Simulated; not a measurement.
## LaC₆N₃, a known structure type with other elements, at an estimated volume

```
La C N
1.0
     5.26273    3.03844    1.35265
    -5.26273    3.03844    1.35265
     0.00000   -6.07688    1.35265
La C N
1 6 3
Cartesian
  0.0000 0.0000 1.1050
  2.1366 1.2338 1.1704
  -2.1368 1.2334 1.1704
  0.0002 -2.4672 1.1704
  -1.3460 -0.7769 3.1465
  1.3458 -0.7773 3.1465
  0.0002 1.5542 3.1465
  -2.4226 -1.3988 2.9720
  2.4228 -1.3987 2.9720
  -0.0001 2.7975 2.9720
```

Level: PBE, no spin polarisation; 420 eV; 7×7×7 Γ-centred mesh; fermi-dirac occupations (width 0.1028 eV); the program, fixed geometry.

Task: What does the stress say?

Result: The pressure is 18.5 GPa (compression positive), so with the atoms held at these fractions the cell would first expand; the forces are large, so a full relaxation may end otherwise. The principal stresses 5.9, 24.9, 24.9 GPa differ, so its shape would change too.

Task: Which atom feels the largest force, and which way?

Result: The largest is on C2 (and as large on other atoms): 4.12 eV/Å, components (-3.54, -2.04, 0.54). It makes 139° with the line to a nearest neighbour, N8 at 1.22 Å, pointing away from it.

Task: Is it stable against the elements?

Result: 1.67 eV an atom against the elements' usual phases (free molecules for gases, crystals otherwise, with no correction for O₂ or N₂), so at this geometry it isn't bound against them. Relaxing would lower it.

Task: What happens at the Fermi level?

Result: It is a metal, with about 5.8 states/eV a cell as the mean within 0.25 eV of the Fermi level, mostly C p (79 %).

Origin: a known structure type with other elements, at an estimated volume, so it need not be a known compound. Caveats: many states at the Fermi level without spin polarisation, so a magnetic state may lie lower; atoms or cell far from equilibrium; f levels without a U or exact exchange are poorly placed.

Time and hardware: the run behind this (10 atoms in its input) took 2.3 min of wall time on one thread (processor not recorded). The program was a development build.
